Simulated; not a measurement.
NaInSe2 (space group R-3m): energy against volume

NaInSe2 (space group R-3m)

```xyz
4
Lattice="1.9853 1.1462 6.9655 -1.9853 1.1462 6.9655 0.0000 -2.2925 6.9655" Properties=species:S:1:pos:R:3 pbc="T T T"
Na     0.0000     0.0000    10.4482
In     0.0000     0.0000     0.0000
Se     0.0000     0.0000    15.4700
Se     0.0000     0.0000     5.4264
```

The volume is varied about the relaxed value V₀ at fixed cell shape. The atoms relax within the cell's symmetry.

Calculation: PBEsol (plane waves to 420 eV, PAW, scalar-relativistic). k mesh 10×10×10 (Γ-centred), Fermi-Dirac smearing 0.05 eV. Energies are smeared free energies. Stress and pressure are positive under compression. With the shape held, the modulus is that of even scaling; a crystal free to change shape is softer. NaInSe2 was relaxed with its symmetry unable to fall. ΔE is measured from the relaxed starting cell.

```json
[
 {"V/V₀": "0.900", "ΔE (meV/atom)": "38.7", "P (GPa)": "5.75"},
 {"V/V₀": "0.925", "ΔE (meV/atom)": "20.7", "P (GPa)": "3.99"},
 {"V/V₀": "0.950", "ΔE (meV/atom)": "8.7", "P (GPa)": "2.48"},
 {"V/V₀": "0.975", "ΔE (meV/atom)": "2.1", "P (GPa)": "1.15"},
 {"V/V₀": "1.000", "ΔE (meV/atom)": "0.0", "P (GPa)": "0.00"},
 {"V/V₀": "1.025", "ΔE (meV/atom)": "1.9", "P (GPa)": "-0.99"},
 {"V/V₀": "1.050", "ΔE (meV/atom)": "7.2", "P (GPa)": "-1.86"},
 {"V/V₀": "1.075", "ΔE (meV/atom)": "15.5", "P (GPa)": "-2.61"},
 {"V/V₀": "1.100", "ΔE (meV/atom)": "26.5", "P (GPa)": "-3.26"}
]
```

Summary:

- Pressure at the smallest volume = 5.75 GPa
- Energy cost of the largest compression = 38.7 meV/atom
- Energy cost of the largest expansion = 26.5 meV/atom
- Bulk modulus at fixed cell shape B₀ (third-order Birch-Murnaghan fit) = 42.7 GPa
- Pressure derivative B₀′ (fit) = 4.6
- Equilibrium volume of the fit = 23.78 Å³/atom
- Pressure for 5 % compression (fit) = 2.5 GPa

(Under strain, the slope of the energy per volume gives the stress and its curvature an elastic modulus.)
